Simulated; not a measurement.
TaS₂:
```cif
data_S2Ta
_chemical_formula_sum 'Ta1 S2'
_space_group_name_H-M_alt 'P 1'
_space_group_IT_number 1
_cell_length_a 3.37077
_cell_length_b 3.37077
_cell_length_c 6.01388
_cell_angle_alpha 90.000
_cell_angle_beta 90.000
_cell_angle_gamma 120.000
loop_
_space_group_symop_operation_xyz
  'x, y, z'
loop_
_atom_site_label
_atom_site_type_symbol
_atom_site_fract_x
_atom_site_fract_y
_atom_site_fract_z
_atom_site_occupancy
Ta1 Ta 0.00000 0.00000 0.00000 1
S1 S 0.66667 0.33333 0.74782 1
S2 S 0.33333 0.66667 0.25218 1
```

Relaxed with r²SCAN+D4 in a plane-wave PAW code. Indices refer to the conventional cell of P-3m1, a = b = 3.3708 Å, c = 6.0139 Å, α = β = 90.00°, γ = 120.00°.

Q: Simulate the powder diffraction pattern (Fe Kα, λ = 1.93735 Å; lines above 1 %) up to 2θ = 90°.

A: Simulated powder pattern, Fe Kα, λ = 1.93735 Å (kinematic, ideal powder, no thermal factors, no anomalous dispersion; the 30 strongest lines at most, above 1 %, up to 2θ = 90°):

```tsv
2θ (°)	d (Å)	I/Imax (%)	hkl
18.54	6.014	100	(0001)
37.59	3.007	7.4	(0002)
38.76	2.919	35	(1 0 -1 0)
43.29	2.626	87	(0 1 -1 1)+(1 0 -1 1)
55.09	2.095	56	(1 0 -1 2)+(0 1 -1 2)
57.79	2.005	6.1	(0003)
70.16	1.685	19	(1 1 -2 0)
71.77	1.653	21	(1 0 -1 3)+(0 1 -1 3)
73.30	1.623	19	(1 1 -2 1)
80.23	1.503	4.4	(0004)
82.43	1.470	6.5	(1 1 -2 2)
83.16	1.460	4.9	(2 0 -2 0)
86.15	1.418	14	(2 0 -2 1)+(0 2 -2 1)
```

This is a known high-temperature phase of the composition, computed here at zero pressure and temperature. The r²SCAN+D4 relaxation kept the symmetry of its start; its stability against distortions is not shown here. No spin polarisation was allowed. Spin–orbit coupling is left out wherever it is not named.

Potentials: the earlier of the program's two PAW sets. The files were generated under PBE; for other functionals the program regenerates the frozen cores, and for LDA and PBEsol the local potential too.
